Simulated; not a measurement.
Input:

Input:
```yaml
crystal:
  lattice:
    - [-1.8546925272, 1.8546925272, 1.6299038322]
    - [1.8546925272, -1.8546925272, 1.6299038322]
    - [1.8546925272, 1.8546925272, -1.6299038322]
  atoms:
    - { symbol: Hg, position: [0.0, 0.0, 0.0] }
kpoints:
  mp_grid: { grid: [17, 17, 17] }
basis: { xc_grid: 2 }
hamiltonian:
  xc: lda
  pseudopotentials: { kind: paw }
scf:
  occupations: { method: gaussian, width: 0.1 }
relax:
  f_tol: 0.01
  max_steps: 60
  cell: { stress_tol: 0.008 }
output: { eigenvalues: true }
```

Output (shortened):

```
Pseudopotential: Hg, paw, valence charge 20
Functional definition: SPW92
Crystal: 1 atoms, lattice volume = 22.427 Å³
Basis set: ecut = 420 eV, 441 PW (Γ), exchange–correlation on 48×48×48 points (8 copies of the dense FFT grid, shifted against one another)
Bands: 14, of which v1, the nominal top of the filled ones, is band 10 counted from 1 (9 counted from 0)
Symmetry: 16 space group operations
Space group: I4/mmm (ITA 139), of the structure as read, at distance tolerance 2.8e-5 Å
k-points: 405 of 4913
SCF 1 converged in 6 iterations: F = -13522.408325 eV  dr2 = 4.72e-9
relax step   1: F+E_penalty+E_count = -13522.40832516 eV  Δ(F+E_penalty+E_count) = +0.000e0 eV  max|allowed force component| = 0.000e0 eV/Å  Δτ_max = 0.0000 Å  P = +0.054 GPa  Ω = 22.427 Å³  (6 SCF iters, dr2 threshold 1.00e-7 eV, accepted)
Crystal: 1 atoms, lattice volume = 22.452 Å³
SCF 2 converged in 3 iterations: F = -13522.408327 eV  dr2 = 1.01e-8
relax step   2: F+E_penalty+E_count = -13522.40832709 eV  Δ(F+E_penalty+E_count) = -1.933e-6 eV  max|allowed force component| = 0.000e0 eV/Å  Δτ_max = 0.0000 Å  P = -0.004 GPa  Ω = 22.452 Å³  energy of the carried Pulay correction = -5.860e-6 eV  (3 SCF …
Crystal: 1 atoms, lattice volume = 22.461 Å³
SCF 3 converged in 3 iterations: F = -13522.408333 eV  dr2 = 2.45e-9
relax step   3: F+E_penalty+E_count = -13522.40833255 eV  Δ(F+E_penalty+E_count) = -5.457e-6 eV  max|allowed force component| = 0.000e0 eV/Å  Δτ_max = 0.0000 Å  P = -0.031 GPa  Ω = 22.461 Å³  energy of the carried Pulay correction = -7.925e-6 eV  (3 SCF …
Crystal: 1 atoms, lattice volume = 22.462 Å³
SCF 4 converged in 3 iterations: F = -13522.408344 eV  dr2 = 2.09e-9
relax step   4: F+E_penalty+E_count = -13522.40834418 eV  Δ(F+E_penalty+E_count) = -1.163e-5 eV  max|allowed force component| = 0.000e0 eV/Å  Δτ_max = 0.0000 Å  P = -0.039 GPa  Ω = 22.462 Å³  energy of the carried Pulay correction = -7.965e-6 eV  (3 SCF …
Crystal: 1 atoms, lattice volume = 22.446 Å³
SCF 5 converged in 4 iterations: F = -13522.408439 eV  dr2 = 3.06e-9
relax step   5: F+E_penalty+E_count = -13522.40843942 eV  Δ(F+E_penalty+E_count) = -9.524e-5 eV  max|allowed force component| = 0.000e0 eV/Å  Δτ_max = 0.0000 Å  P = -0.036 GPa  Ω = 22.446 Å³  energy of the carried Pulay correction = -4.068e-6 eV  (4 SCF …
Crystal: 1 atoms, lattice volume = 22.400 Å³
SCF 6 converged in 4 iterations: F = -13522.408752 eV  dr2 = 1.20e-8
relax step   6: F+E_penalty+E_count = -13522.40875151 eV  Δ(F+E_penalty+E_count) = -3.121e-4 eV  max|allowed force component| = 0.000e0 eV/Å  Δτ_max = 0.0000 Å  P = +0.024 GPa  Ω = 22.400 Å³  energy of the carried Pulay correction = +7.248e-6 eV  (4 SCF …
Crystal: 1 atoms, lattice volume = 22.462 Å³
Basis set: ecut = 420 eV, 425 PW (Γ), exchange–correlation on 48×48×48 points (8 copies of the dense FFT grid, shifted against one another)
SCF 7 converged in 4 iterations: F = -13522.408918 eV  dr2 = 8.44e-9
relax step   7: F+E_penalty+E_count = -13522.40891827 eV  Δ(F+E_penalty+E_count) = -1.668e-4 eV  max|allowed force component| = 0.000e0 eV/Å  Δτ_max = 0.0000 Å  P = -0.127 GPa  Ω = 22.462 Å³  energy of the carried Pulay correction = -6.780e-6 eV  (4 SCF …
Crystal: 1 atoms, lattice volume = 22.697 Å³
Basis set: ecut = 420 eV, 449 PW (Γ), exchange–correlation on 48×48×48 points (8 copies of the dense FFT grid, shifted against one another)
SCF 8 converged in 5 iterations: F = -13522.408975 eV  dr2 = 2.14e-8
relax step   8: F+E_penalty+E_count = -13522.40897482 eV  Δ(F+E_penalty+E_count) = -5.655e-5 eV  max|allowed force component| = 0.000e0 eV/Å  Δτ_max = 0.0000 Å  P = -0.770 GPa  Ω = 22.697 Å³  energy of the carried Pulay correction = -5.830e-5 eV  (5 SCF …
Crystal: 1 atoms, lattice volume = 22.383 Å³
SCF 9 converged in 4 iterations: F = -13522.410112 eV  dr2 = 6.37e-8
relax step   9: F+E_penalty+E_count = -13522.41011176 eV  Δ(F+E_penalty+E_count) = -1.137e-3 eV  max|allowed force component| = 0.000e0 eV/Å  Δτ_max = 0.0000 Å  P = -0.115 GPa  Ω = 22.383 Å³  energy of the carried Pulay correction = +1.419e-5 eV  (4 SCF …
Crystal: 1 atoms, lattice volume = 22.333 Å³
SCF 10 converged in 3 iterations: F = -13522.410179 eV  dr2 = 4.55e-8
relax step  10: F+E_penalty+E_count = -13522.41017912 eV  Δ(F+E_penalty+E_count) = -6.737e-5 eV  max|allowed force component| = 0.000e0 eV/Å  Δτ_max = 0.0000 Å  P = +0.010 GPa  Ω = 22.333 Å³  energy of the carried Pulay correction = +2.554e-5 eV  (3 SCF …
Crystal: 1 atoms, lattice volume = 22.339 Å³
SCF 11 converged in 4 iterations: F = -13522.410181 eV  dr2 = 7.47e-10
relax step  11: F+E_penalty+E_count = -13522.41018054 eV  Δ(F+E_penalty+E_count) = -1.415e-6 eV  max|allowed force component| = 0.000e0 eV/Å  Δτ_max = 0.0000 Å  P = +0.004 GPa  Ω = 22.339 Å³  energy of the carried Pulay correction = +2.423e-5 eV  (4 SCF …
Crystal: 1 atoms, lattice volume = 22.339 Å³
SCF 12 converged in 7 iterations: F = -13522.410130 eV  dr2 = 1.59e-15
relax step  12: F+E_penalty+E_count = -13522.41012992 eV  Δ(F+E_penalty+E_count) = +5.061e-5 eV  max|allowed force component| = 0.000e0 eV/Å  Δτ_max = 0.0000 Å  P = +0.000 GPa  Ω = 22.339 Å³  stress off target by 5.25e-3 GPa  SCF on the basis re-selected at …
SCF converged after 7 iterations
Free energy (F): -13522.410130 eV
Harris-Foulkes:  -13522.410130 eV  (|F-HF|=5.46e-12)
Internal energy: -13522.408687 eV  (E = F + TS)
E sigma→0 (E₀):  -13522.409408 eV
Entropy (-TS):   -0.001443 eV (-1.443 meV/atom)
Fermi energy:    15.487353 eV
--- Per-component energies (eV) ---
  E_band       = -374.372933
  E_kinetic    = 605.317388
  E_local      = -2420.555009  (includes V_loc(G=0)·N_el)
  E_nonlocal   = 80.130633
  E_hartree    = 1035.993086
  E_xc         = -219.557942
  E_vxc        = -262.771335  (∫ρ·V_xc dr)
  E_paw        = -9655.420335  (= ΣΔE_a)
  E_vpaw       = -448.481622  (= ΣTr[D̂ρ^β])
  E_aug_tail   = 0.000841  (compensation charges beyond the density's cutoff)
  E_ewald      = -2948.893442
  E_core_change = 0.576093  (= ΣΔE_core)
  E_smearing   = -0.001443  (= −TS)
  E_closure    = 0.000000  (closes the sum)
  Σ components = -13522.410130   (vs F -13522.410130, Δ=0.00e0)
--- Forces (eV/Å), atoms counted from 1 ---
  atom   1  Hg     0.00000000     0.00000000     0.00000000
  max |Σ_I F_I| component: 0.0 eV/Å
--- Stress (GPa, compression-positive) ---
       -0.002284       0.000000       0.000000
        0.000000      -0.002284       0.000000
        0.000000       0.000000       0.005250
  P = ⅓ Tr σ = 0.0002 GPa (0.002 kbar)
--- Band table (eV; the first three rows and the last of 405) ---
  k-point 0: bands = ["-99.4688", "-47.7337", "-47.7333", "-47.7333", "5.9850", "7.9339", "8.6684", "8.6684", "8.6973", "9.5522", "28.1943", "28.1943", "32.6511", "32.8144"]
  k-point 1: bands = ["-99.4688", "-47.7349", "-47.7341", "-47.7332", "6.0685", "7.9517", "8.6583", "8.6829", "8.7070", "9.5384", "27.5305", "28.3073", "32.3571", "32.4398"]
  k-point 2: bands = ["-99.4686", "-47.7395", "-47.7352", "-47.7329", "6.3065", "8.0130", "8.6295", "8.6470", "8.8193", "9.4993", "25.9118", "28.6353", "31.6571", "32.2650"]
  k-point 404: bands = ["-99.4659", "-47.7740", "-47.7740", "-47.7579", "7.3132", "7.5281", "9.8105", "9.8164", "9.9717", "16.9517", "17.9505", "19.0906", "23.0843", "24.8420"]
--- Relaxed structure (11 steps of the walk, 11 accepted, 1 SCFs on fresh bases) ---
  F+E_penalty+E_count = -13522.41012992 eV   max|allowed force component| = 0.000e0 eV/Å   (the final SCF, on the basis selected at the relaxed cell)
  cell:  # Å, volume = 22.3385 Å³
    - [-1.8952160612340951, 1.8952160612340951, 1.5548082024920948]
    - [1.8952160612340951, -1.8952160612340951, 1.5548082024920948]
    - [1.8952160612340951, 1.8952160612340951, -1.5548082024920948]
  atoms:
    - { symbol: Hg, position: [0.0, 0.0, 0.0] }
```

Cost: around 80 core-seconds (rough) on shared cores.

The workflow started from a Materials Project entry (that database holds measured and hypothetical structures alike); the Crystallography Open Database copy checked does not list it. It is not the usual solid phase (space group No. 166). The LDA relaxation kept the symmetry of its start; whether a distortion lowers the energy is not shown. The substance is a gas or liquid at ambient conditions. Scalar-relativistic: spin–orbit coupling is off unless named, which matters more the heavier the elements.

Potentials: the later of the program's two PAW sets.

The program is a plane-wave DFT code.
